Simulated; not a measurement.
Screening note. The current through a thin insulator falls as exp(−2kd), with k the slowest decay constant of states in the gap.

MgO serves as the reference. The Fermi level is put at mid-gap. Of the planes computed for each crystal, the one with the slowest decay is listed. Wanted: the thickness for 6 decades of attenuation, and how many decades a 1.0 nm film gains over the reference.

Where the numbers come from: plane, in the cell as filed, gap, decay constant k, slowest state: r²SCAN, complex band structure, on cells taken as filed or relaxed beforehand.

Not checked to be the ambient phase: K2CuVSe4 (Fddd, oF64); K3NaSe2O8 (P-3m1, hP14). Run without spin polarisation: K2CuVSe4 (Fddd, oF64). Spin–orbit coupling is left out unless named; in separate runs it moves the gap by CdSe −0.12 eV (r²SCAN); no shift is given for K2CuVSe4 (Fddd, oF64), K3NaSe2O8 (P-3m1, hP14).

Model: decades per nm = 2k × 10 Å/ln 10 = 8.686 k; thickness = 6/(decades per nm); extra decades of a 1.0 nm film = 1.0 × (row − reference).

| crystal | plane, in the cell as filed | gap on the mesh (eV) | k at mid-gap (1/Å) | planes computed | slowest state | decades per nm | thickness (nm) | decades beyond the reference |
|---|---|---|---|---|---|---|---|---|
| CdSe (wurtzite) | (001) | 1.09 | 0.082 | 1 | at Γ | [?] | [?] | [?] |
| K2CuVSe4 (Fddd, oF64) | (001) | 1.17 | 0.389 | 1 | at Γ | [?] | [?] | [?] |
| K3NaSe2O8 (P-3m1, hP14) | (100) | 4.61 | 0.410 | 1 | at Γ | [?] | [?] | [?] |
| MgO (rock salt), reference | (111) | 5.76 | 0.362 | 3 | at Γ | 3.144 | 1.91 | 0.0 |

Task: What belongs in the gaps?

Result: 
- K3NaSe2O8 (P-3m1, hP14): decades per nm: 8.686 × 0.410 = 3.561; thickness: 6/3.561 = 1.68 nm; decades beyond the reference: 1.0 × (3.561 − 3.144) = 0.4.
- K2CuVSe4 (Fddd, oF64): decades per nm: 8.686 × 0.389 = 3.379; thickness: 6/3.379 = 1.78 nm; decades beyond the reference: 1.0 × (3.379 − 3.144) = 0.2.
- CdSe: decades per nm: 8.686 × 0.082 = 0.712; thickness: 6/0.712 = 8.43 nm; decades beyond the reference: 1.0 × (0.712 − 3.144) = −2.4.

By decades per nm (highest first): K3NaSe2O8 (P-3m1, hP14) (3.561 ± 0.21) ≈ K2CuVSe4 (Fddd, oF64) (3.379 ± 0.20) ≈ MgO (3.144 ± 0.19), CdSe (0.712 ± 0.043). The ± follows from allowances picked for this note (decay constant k 6 %), carried to first order and added in quadrature; ≈ joins neighbours closer than their two ± added in quadrature. 1 of the 3 others clearly beat the reference on this figure.

The gaps are the functional's own, as a rule smaller than measured ones, and k shrinks with them; planes not computed could decay more slowly; interface matching and symmetry filtering by the electrodes are not included. Where several phases of a formula are at hand, those over 0.1 eV/atom above the lowest were not drawn (by r²SCAN where it compared them, else by the largest value; a layered or molecular lowest phase counts only with a dispersion term); other phases could lie lower still. Crystals of Pb, Bi, Tl or Hg, those whose gap spin–orbit coupling moves by over 0.3 eV, and those of Te, I or Sb with no such test at hand were not drawn. Rows were sampled with a lean to familiar crystals, related or not, whatever their agreement with measurement; tables with many equal figures were not kept. Limits of the draw: gap over 1 eV, no layered crystals, primitive or conventional cells alone; no unfamiliar magnets, and cubic perovskites only if shown or known to be stable. As a rule kept out of such tables: 4f compounds, open-shell compounds run without a Hubbard term, cells found unstable in the tests at hand, cells close to a higher symmetry, and runs set to a pressure or over 12 % in volume from the crystal's fullest run.
